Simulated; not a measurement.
LaAs (rock salt, Fm-3m) at seven volumes, PBE in a plane-wave PAW code, scaled uniformly. One row is withheld.

```csv
V (Å³/atom),P (GPa)
27.037,?
27.928,4.58
28.819,2.12
29.711,0.00
30.602,-1.81
31.493,-3.36
32.384,-4.69
```

Task: Fit the shown pressures and predict the withheld one.

Result: P = (3/2)B₀(x^(7/2) − x^(5/2))[1 + (3/4)(B′ − 4)(x − 1)] with x = (V₀/V)^(2/3). Least squares on the six rows gives V₀ = 29.712 Å³/atom, B₀ = 65.1 GPa, B′ = 4.14. At V = 27.037, x = 1.0649 and P = 7.47 GPa. The run itself gave 7.43 GPa.

The workflow started from an entry of the Crystallography Open Database (COD). Its standing as an ambient phase is unchecked. The PBE relaxation kept the symmetry of its start; its stability against distortions is not shown here. Scalar-relativistic: spin–orbit coupling is off unless named, which matters more the heavier the elements.

Potentials: the later of the program's two PAW sets.
